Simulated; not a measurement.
Which arrangement of a defect in bixbyite In2O3 is lowest?

Calculated with an electronic-structure code (density functional theory, PAW, plane waves); no spin–orbit coupling unless a column names it. Supercell In31O47Li, charge 0, a = 10.161 Å, b = 10.161 Å, c = 10.161 Å, α = 90.00°, β = 90.00°, γ = 90.00°, the single k point (¼, ¼, ¼) without its symmetry partners. All starts hold the same atoms, so total energies compare directly. Each was relaxed with PBEsol in a fixed cell; other functionals are single points on PBEsol atoms.

Starts (places in fractions of the cell):
- start 1: Li started on an In site and an O vacancy, 2.14 Å apart on the ideal sites at (0.534, 0.500, 0.250; 0.382, 0.390, 0.155)
- start 2: Li started on an In site and an O vacancy, 2.23 Å apart on the ideal sites at (0.534, 0.500, 0.250; 0.655, 0.382, 0.110)
- start 3: Li started on an In site and an O vacancy, 6.72 Å apart on the ideal sites at (0.534, 0.500, 0.250; 0.882, 0.110, 0.845)
- start 4: Li started on an In site and an O vacancy, 2.21 Å apart on the ideal sites at (0.534, 0.500, 0.250; 0.610, 0.345, 0.382)

Question: Which start is likely to end lowest, and by about how much?

Answer: PBEsol: start 1, by 0.09 eV over the next; r²SCAN: start 1, by 0.12 eV over the next; HSE06: start 1, by 0.13 eV over the next.

```csv
start,PBEsol energy above the lowest (eV),r²SCAN energy above the lowest (eV),HSE06 energy above the lowest (eV),"moment (μB; PBEsol, HSE06)",nearest atoms at the end (Å)
start 1,0.00,0.00,0.00,0 (no spin),"O 2.00, O 2.09, O 2.17, O 2.23"
start 2,0.12,0.16,0.17,0 (no spin),"O 1.92, O 2.09, O 2.26, O 2.27"
start 3,1.06,1.16,1.13,0 (no spin),"O 2.03, O 2.07, O 2.30, O 2.32"
start 4,0.09,0.12,0.13,0 (no spin),"O 2.02, O 2.04, O 2.06, O 2.34"
```

The functionals agree on the lowest. By HSE06 the Boltzmann weight of the second against the lowest is about 0.2 at 1000 K, before site counts and vibrations. By HSE06, against the pair started farthest apart (start 3), the nearest (start 1) lies 1.13 eV lower; the far pair isn't yet free of its partner and images.

Nearest atoms count from the first placed atom, else from the first vacant site. Each end is a point of small forces, not tested as a minimum, and a lower structure may exist that no start reached.

Wall times with 79 atoms in the input: r2SCAN single point (4 runs), 8.5 to 22 s each; PBEsol relaxation (4 runs), 13 to 19 s each; HSE06 single point (4 runs), 43 to 65 s each. They ran on one NVIDIA H100 GPU, with 4 to 5 threads of AMD EPYC 7R13. Launch command of the longest: `dft run in.yaml --threads 5 --pin off --max-ram 61750MiB --runs-dir r --events-out ev --progress --plain --backend cuda --devices 0, --max-vram 37GiB`. The times give a sense of scale, and aren't a controlled comparison. The hosts were shared, and the program was a development build.
